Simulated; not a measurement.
Input and command of a plane-wave DFT calculation:

```yaml
crystal:
  lattice:
    - [4.4400055367, 0.0, 0.0]
    - [0.0, 4.4400055367, 0.0]
    - [0.0, 0.0, 4.4400055367]
  atoms:
    - { symbol: Ga, position: [0.0, 0.0, 0.0] }
    - { symbol: "Y", position: [0.0, 0.5, 0.5] }
    - { symbol: "Y", position: [0.5, 0.0, 0.5] }
    - { symbol: "Y", position: [0.5, 0.5, 0.0] }
basis:
  ecutwfc: 500
kpoints:
  mp_grid: { grid: [4, 4, 4] }
hamiltonian:
  xc: r2scan
scf:
  occupations: { method: gaussian, width: 0.1 }
output:
  forces: true
  stress: true
  eigenvalues: true
relax:
  adjacent_minimum: "off"
  f_tol: 0.05
  max_steps: 60
  cell: { stress_tol: 0.5 }
```

```bash
dft run input.yaml --threads 1 --pin off --max-ram 2560MiB --backend cpu --events-out ev --progress --plain --runs-dir out
```

Processor: Arm Neoverse V2, 1 thread, on a host shared with other jobs.

Q: Estimate time, memory and problem size.

A: About 24 s on 1 thread of Arm Neoverse V2, on a shared host, peak memory 0.56 GiB. It solves 28 bands at 10 k points (the mesh reduced by symmetry) with about 2721 plane waves (on the last cell), in 35 SCF iterations over 5 ionic steps.
